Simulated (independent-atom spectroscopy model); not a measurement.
# Angle-resolved photoemission from 0.55 nm Pt on InP

Model calculation of the angle-resolved photoelectron peak ratio of a uniform film on a substrate, with effective attenuation lengths from TPP-2M inelastic mean free paths (nominal band gaps) corrected for elastic scattering by the single-scattering albedo, Dirac-Hartree-Slater cross sections, magic-angle geometry in the dipole approximation. Angles are from the surface normal. Film Pt (19.39 g/cm³) on InP (4.81 g/cm³), photon energy 1486.7 eV, peaks Pt 4d5/2 (film) and In 3d5/2 (substrate).

Attenuation lengths: 1.07 nm for the film peak in the film, 0.975 nm for the substrate peak in the film and 1.98 nm in the substrate.

The ratio is R = R∞·[1 − exp(−d/(L_f cos θ))]/exp(−d/(L_s cos θ)), with L_f and L_s the first two lengths and R∞ = 1.407 the ratio of the bulk signals, which holds the third.

```tsv
emission angle (°)	film/substrate ratio
0	0.996
10	1.02
20	1.08
30	1.21
40	1.44
45	1.62
50	1.87
55	2.23
```
